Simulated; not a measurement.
MgZnO2 in space group P3m1 (No. 156; Mg on 1b, Zn on 1c, O on 1b, O on 1c) at seven volumes, HSE06 in a plane-wave PAW code, shape and atoms relaxed at each. One row is withheld.

| V (Å³/atom) | P (GPa) | gap on the k-mesh (eV) |
|---|---|---|
| 10.803 | 15.02 | 3.84 |
| 11.159 | 9.38 | 3.73 |
| 11.515 | ? | ? |
| 11.871 | 0.01 | 3.52 |
| 12.227 | -3.71 | 3.42 |
| 12.583 | -6.93 | 3.33 |
| 12.939 | -9.68 | 3.23 |

Fit the shown pressures and predict the withheld one.

Third-order Birch–Murnaghan: P = (3/2)B₀(x^(7/2) − x^(5/2))[1 + (3/4)(B′ − 4)(x − 1)] with x = (V₀/V)^(2/3). Least squares on the six rows gives V₀ = 11.874 Å³/atom, B₀ = 133.1 GPa, B′ = 3.80. At V = 11.515, x = 1.0207 and P = 4.33 GPa. The run itself gave 4.36 GPa.

Do the same for the gap.

A parabola in y = ln(V/V₀) gives E_g = 3.52 + (-3.4)y + (0)y² eV; at y = -0.0307 that is 3.62 eV. The run gave 3.63 eV.

The first step of the workflow began from a Materials Project structure, measured or hypothetical; the Crystallography Open Database copy checked does not list it. With Mg and Zn taken as one species the cell has the higher symmetry P6_3mc, so it may be an ordered model of a mixed-site phase. Whether it is the stable phase at ambient conditions was not checked. The HSE06 relaxation kept the symmetry of its start; whether a distortion lowers the energy is not shown.

Potentials: the later of the program's two PAW sets.
